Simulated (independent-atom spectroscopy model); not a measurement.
Photoelectron survey of EuHCl

Material: EuHCl, density 5.592 g/cm³ (from a DFT-relaxed cell). Simulated without chemical shifts from Dirac-Slater cross sections, dipole angular factors and TPP-2M paths; analyser transmission is flat. The TPP-2M gap parameter is set to 0, which shortens the paths if the solid is an insulator. At this photon energy non-dipole terms are ignored and TPP-2M is extrapolated. Listed are full shells bound by more than 14 eV, with kinetic energy above 150 eV and area above 1 % of the strongest (a doublet is listed only if both partners pass the cuts on binding and kinetic energy, and then whole if its stronger partner passes 1 %); Auger lines and the 2s levels of N, O and F are left out, and shallow levels are bands in real solids.

Conditions: photon energy 9251.7 eV, 90° between source and analyser.

```tsv
binding energy (eV)	assignment	relative intensity
22.0	Eu 5p	2.3
32.0	Eu 5s	1.3
127.7	Eu 4d5/2	3.5
133.0	Eu 4d3/2	2.7
257.0	Eu 4p3/2	10.6
270.0	Cl 2s	2.8
284.0	Eu 4p1/2	6.2
360.0	Eu 4s	7.7
1127.5	Eu 3d5/2	16.8
1158.6	Eu 3d3/2	12.7
1481.0	Eu 3p3/2	44.2
1614.0	Eu 3p1/2	25.3
1800.0	Eu 3s	27.3
2822.0	Cl 1s	31.5
6977.0	Eu 2p3/2	100.0
7617.0	Eu 2p1/2	45.1
8052.0	Eu 2s	25.6
```

Question: How do the shares of the listed intensity compare with the atomic fractions?

Answer: Eu: 90.6 % of the intensity, 33.3 % of the atoms; Cl: 9.4 % of the intensity, 33.3 % of the atoms. Subshell cross sections and mean free paths differ from peak to peak. No peak is listed for H (not excited, outside the range or under the cut).
